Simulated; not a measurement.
**Zr3O, first-principles data**

Zr3O:
```yaml
crystal:
  lattice:
    - [2.82928, 1.63348, 5.20958]
    - [-2.82928, 1.63348, 5.20958]
    - [0.00000, -3.26697, 5.20958]
  atoms:
    - { symbol: Zr, position: [0.59105, 0.90895, 0.25000] }
    - { symbol: Zr, position: [0.40895, 0.09105, 0.75000] }
    - { symbol: Zr, position: [0.25000, 0.59105, 0.90895] }
    - { symbol: Zr, position: [0.75000, 0.40895, 0.09105] }
    - { symbol: Zr, position: [0.90895, 0.25000, 0.59105] }
    - { symbol: Zr, position: [0.09105, 0.75000, 0.40895] }
    - { symbol: O, position: [0.00000, 0.00000, 0.00000] }
    - { symbol: O, position: [0.50000, 0.50000, 0.50000] }
```

Space group R-3c (No. 167); conventional cell a = 5.659 Å, b = 5.659 Å, c = 15.629 Å, α = 90.00°, β = 90.00°, γ = 120.00°.

Method: the unnamed program at the PBE level (PAW). Geometry: relaxed at this level of theory. Other levels are named where they apply.

### Cell and energy

```json
{
  "volume_per_atom": "18.06 Å³",
  "density": "6.66 g/cm³",
  "Formation energy from the elements (no fitted shifts)": "-1386 meV/atom"
}
```

### Electronic structure

```json
{
 "electronic_character": "metallic (no gap)",
 "Density of states at the Fermi level": "0.37 states/eV per atom (mean over ±0.08 eV)"
}
```

The workflow started from a Materials Project entry (that database holds measured and hypothetical structures alike); the Crystallography Open Database files this formula in space group No. 167, but the cells were not matched. Its standing as an ambient phase is unchecked. The cell was relaxed with PBE under the symmetry of its start; its stability against distortions is not shown here. The run is not spin-polarised. The references are the lowest solids computed at this level, not always the standard phases (solids in place of the gases). Scalar-relativistic: spin–orbit coupling is off unless named, which matters more the heavier the elements.

Potentials: the later of the program's two PAW sets.
